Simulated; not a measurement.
Input:

Input:
```yaml
crystal:
  lattice:
    - [3.1999994405, 0.0, 0.0]
    - [-1.5999997202, 2.7712808076, 0.0]
    - [0.0, 0.0, 7.86]
  atoms:
    - { symbol: Hf, position: [0.0, 0.0, 0.0] }
    - { symbol: Sc, position: [0.3333333333, 0.6666666667, 0.333333] }
    - { symbol: Ta, position: [0.6666666667, 0.3333333333, 0.666667] }
    - { symbol: N, position: [0.6666666667, 0.3333333333, 0.166667] }
    - { symbol: N, position: [0.0, 0.0, 0.5] }
    - { symbol: N, position: [0.3333333333, 0.6666666667, 0.833333] }
kpoints:
  mp_grid: { grid: [9, 9, 3] }
basis: { xc_grid: 2 }
hamiltonian:
  xc: pbesol
  pseudopotentials: { kind: paw }
scf:
  occupations: { method: gaussian, width: 0.05 }
relax:
  f_tol: 0.02
  max_steps: 150
  cell: {}
output: { eigenvalues: true }
```

Output (shortened):

```
Pseudopotential: Hf, paw, valence charge 26
Pseudopotential: Sc, paw, valence charge 11
Pseudopotential: Ta, paw, valence charge 13
Pseudopotential: N, paw, valence charge 5
Functional definition: PBEsol
Crystal: 6 atoms, lattice volume = 69.703 Å³
Basis set: ecut = 420 eV, 1371 PW (Γ), exchange–correlation on 48×48×108 points (8 copies of the dense FFT grid, shifted against one another)
Bands: 39, of which v1, the nominal top of the filled ones, is band 33 counted from 1 (32 counted from 0)
Symmetry: 6 space group operations
Space group: P3m1 (ITA 156), of the structure as read, at distance tolerance 4.1e-5 Å
k-points: 31 of 243 (time reversal used)
SCF 1 converged in 7 iterations: F = -28661.568319 eV  dr2 = 6.34e-8
relax step   1: F+E_penalty+E_count = -28661.56831871 eV  Δ(F+E_penalty+E_count) = +0.000e0 eV  max|allowed force component| = 6.473e-1 eV/Å  Δτ_max = 0.0000 Å  P = -15.835 GPa  Ω = 69.703 Å³  (7 SCF iters, dr2 threshold 1.00e-7 eV, accepted)
Crystal: 6 atoms, lattice volume = 63.510 Å³
Basis set: ecut = 420 eV, 1249 PW (Γ), exchange–correlation on 48×48×108 points (8 copies of the dense FFT grid, shifted against one another)
SCF 2 converged in 7 iterations: F = -28661.731688 eV  dr2 = 4.63e-8
relax step   2: F+E_penalty+E_count = -28661.73168775 eV  Δ(F+E_penalty+E_count) = -1.634e-1 eV  max|allowed force component| = 1.092e0 eV/Å  Δτ_max = 0.0744 Å  P = +11.091 GPa  Ω = 63.510 Å³  energy of the carried Pulay correction = +1.850e-2 eV  (7 SCF …
Crystal: 6 atoms, lattice volume = 65.793 Å³
Basis set: ecut = 420 eV, 1261 PW (Γ), exchange–correlation on 48×48×108 points (8 copies of the dense FFT grid, shifted against one another)
SCF 3 converged in 9 iterations: F = -28661.833763 eV  dr2 = 9.99e-8
relax step   3: F+E_penalty+E_count = -28661.83376302 eV  Δ(F+E_penalty+E_count) = -1.021e-1 eV  max|allowed force component| = 1.225e-1 eV/Å  Δτ_max = 0.0462 Å  P = -0.941 GPa  Ω = 65.793 Å³  energy of the carried Pulay correction = +1.149e-2 eV  (9 SCF …
Crystal: 6 atoms, lattice volume = 65.673 Å³
SCF 4 converged in 7 iterations: F = -28661.836732 eV  dr2 = 9.35e-8
relax step   4: F+E_penalty+E_count = -28661.83673158 eV  Δ(F+E_penalty+E_count) = -2.969e-3 eV  max|allowed force component| = 3.263e-2 eV/Å  Δτ_max = 0.0089 Å  P = -0.228 GPa  Ω = 65.673 Å³  energy of the carried Pulay correction = +1.185e-2 eV  (7 SCF …
Crystal: 6 atoms, lattice volume = 65.623 Å³
SCF 5 converged in 5 iterations: F = -28661.837116 eV  dr2 = 1.29e-7
relax step   5: F+E_penalty+E_count = -28661.83711634 eV  Δ(F+E_penalty+E_count) = -3.848e-4 eV  max|allowed force component| = 1.239e-2 eV/Å  Δτ_max = 0.0017 Å  P = -0.052 GPa  Ω = 65.623 Å³  energy of the carried Pulay correction = +1.200e-2 eV  (5 SCF …
Crystal: 6 atoms, lattice volume = 65.615 Å³
SCF 6 converged in 6 iterations: F = -28661.837182 eV  dr2 = 9.90e-9
relax step   6: F+E_penalty+E_count = -28661.83718243 eV  Δ(F+E_penalty+E_count) = -6.609e-5 eV  max|allowed force component| = 3.360e-3 eV/Å  Δτ_max = 0.0008 Å  P = -0.032 GPa  Ω = 65.615 Å³  energy of the carried Pulay correction = +1.202e-2 eV  (6 SCF …
Crystal: 6 atoms, lattice volume = 65.607 Å³
SCF 7 converged in 5 iterations: F = -28661.837210 eV  dr2 = 1.34e-9
relax step   7: F+E_penalty+E_count = -28661.83720972 eV  Δ(F+E_penalty+E_count) = -2.729e-5 eV  max|allowed force component| = 3.024e-4 eV/Å  Δτ_max = 0.0002 Å  P = +0.000 GPa  Ω = 65.607 Å³  energy of the carried Pulay correction = +1.205e-2 eV  (5 SCF …
Crystal: 6 atoms, lattice volume = 65.607 Å³
SCF 8 converged in 8 iterations: F = -28661.827752 eV  dr2 = 8.76e-12
relax step   8: F+E_penalty+E_count = -28661.82775181 eV  Δ(F+E_penalty+E_count) = +9.458e-3 eV  max|allowed force component| = 1.960e-3 eV/Å  Δτ_max = 0.0000 Å  P = -0.209 GPa  Ω = 65.607 Å³  stress off target by 2.23e-1 GPa  SCF on the basis re-selected at …
Crystal: 6 atoms, lattice volume = 65.558 Å³
SCF 9 converged in 5 iterations: F = -28661.827941 eV  dr2 = 1.76e-8
relax step   9: F+E_penalty+E_count = -28661.82794099 eV  Δ(F+E_penalty+E_count) = -1.892e-4 eV  max|allowed force component| = 1.300e-3 eV/Å  Δτ_max = 0.0003 Å  P = +0.003 GPa  Ω = 65.558 Å³  energy of the carried Pulay correction = +1.567e-4 eV  (5 SCF …
Crystal: 6 atoms, lattice volume = 65.558 Å³
SCF 10 converged in 6 iterations: F = -28661.827816 eV  dr2 = 5.62e-12
relax step  10: F+E_penalty+E_count = -28661.82781556 eV  Δ(F+E_penalty+E_count) = +1.254e-4 eV  max|allowed force component| = 1.360e-3 eV/Å  Δτ_max = 0.0000 Å  P = +0.001 GPa  Ω = 65.558 Å³  stress off target by 2.23e-3 GPa  SCF on the basis re-selected at …
SCF converged after 6 iterations
Free energy (F): -28661.827816 eV
Harris-Foulkes:  -28661.827816 eV  (|F-HF|=0.00e0)
Internal energy: -28661.824810 eV  (E = F + TS)
E sigma→0 (E₀):  -28661.826313 eV
Entropy (-TS):   -0.003005 eV (-0.501 meV/atom)
Fermi energy:    20.047666 eV
--- Per-component energies (eV) ---
  E_band       = 2.224596
  E_kinetic    = 1454.422331
  E_local      = -7658.494352  (includes V_loc(G=0)·N_el)
  E_nonlocal   = -1002.389543
  E_hartree    = 3456.772746
  E_xc         = -803.352303
  E_vxc        = -835.545268  (∫ρ·V_xc dr)
  E_paw        = -16379.430197  (= ΣΔE_a)
  E_vpaw       = 1130.685587  (= ΣTr[D̂ρ^β])
  E_aug_tail   = 0.000418  (compensation charges beyond the density's cutoff)
  E_ewald      = -7731.031969
  E_core_change = 1.678060  (= ΣΔE_core)
  E_smearing   = -0.003005  (= −TS)
  E_closure    =  0.000000  (closes the sum)
  Σ components = -28661.827816   (vs F -28661.827816, Δ=0.00e0)
--- Forces (eV/Å), atoms counted from 1 ---
  atom   1  Hf     0.00000000     0.00000000    -0.00027477
  atom   2  Sc     0.00000000     0.00000000    -0.00019854
  atom   3  Ta     0.00000000     0.00000000    -0.00022436
  atom   4  N      0.00000000     0.00000000     0.00136003
  atom   5  N      0.00000000     0.00000000    -0.00003743
  atom   6  N      0.00000000     0.00000000    -0.00062295
  max |Σ_I F_I| component: 1.99e-6 eV/Å
--- Stress (GPa, compression-positive) ---
        0.002230       0.000000       0.000000
        0.000000       0.002230       0.000000
        0.000000       0.000000      -0.000400
  P = ⅓ Tr σ = 0.0014 GPa (0.014 kbar)
--- Band table (eV; the first three rows and the last of 31) ---
  k-point 0: bands = ["-48.9580", "-42.4137", "-29.1768", "-15.6334", "-15.3100", "-15.3100", "-11.3959", "-10.8698", "-10.8698", "-8.1272", "-7.7003", "-7.7003", "2.5152", "4.6286", "4.9624", "7.6720", "7.6720", "7.6757", "7.7122", "7.7331", "7.7331", …
  k-point 1: bands = ["-48.9580", "-42.4137", "-29.1768", "-15.6339", "-15.3100", "-15.3100", "-11.3928", "-10.8698", "-10.8698", "-8.1323", "-7.7003", "-7.7003", "2.6594", "4.0576", "5.4333", "7.6721", "7.6721", "7.6780", "7.7330", "7.7330", "7.7361", …
  k-point 2: bands = ["-48.9542", "-42.4076", "-29.1678", "-15.6184", "-15.3830", "-15.3258", "-11.3728", "-10.9767", "-10.8918", "-8.1108", "-7.7732", "-7.7149", "2.7430", "4.6059", "4.9819", "7.6763", "7.6779", "7.6831", "7.7165", "7.7279", "7.7318", …
  k-point 30: bands = ["-48.9206", "-42.3552", "-29.0892", "-15.7235", "-15.7223", "-15.4858", "-11.4662", "-11.4529", "-11.1730", "-8.1122", "-8.1014", "-7.9671", "3.9824", "4.8244", "5.3573", "7.6769", "7.7002", "7.7028", "7.7256", "7.7403", "7.7581", …
--- Relaxed structure (8 steps of the walk, 8 accepted, 2 SCFs on fresh bases) ---
  F+E_penalty+E_count = -28661.82781556 eV   max|allowed force component| = 1.360e-3 eV/Å   (the final SCF, on the basis selected at the relaxed cell)
  cell:  # Å, volume = 65.5576 Å³
    - [3.1413107240958666, -2.833809204515032e-11, 0.0]
    - [-1.5706553620233916, 2.720454888261679, 0.0]
    - [0.0, 0.0, 7.671327063746922]
  atoms:
    - { symbol: Hf, position: [0.0, 0.0, -0.003920081043944697] }
    - { symbol: Sc, position: [0.3333333333333332, 0.6666666666666665, 0.33814000046248766] }
    - { symbol: Ta, position: [0.6666666666666664, 0.3333333333333332, 0.667161451103912] }
    - { symbol: N, position: [0.6666666666666664, 0.3333333333333332, 0.16458267915028216] }
    - { symbol: N, position: [0.0, 0.0, 0.5048960937910763] }
    - { symbol: N, position: [0.3333333333333332, 0.6666666666666665, 0.8291398565361858] }
```

Cost: very roughly 110 core-seconds on shared cores.

The start of the workflow was typed in or built on a structure type; neither database checked (COD, Materials Project) lists it. Whether it is the stable phase at ambient conditions was not checked. Symmetry was held in the PBEsol relaxation; its stability against distortions is not shown here. The run is not spin-polarised. Spin–orbit coupling is left out wherever it is not named.

Potentials: the later of the program's two PAW sets.

The program is a plane-wave DFT code.
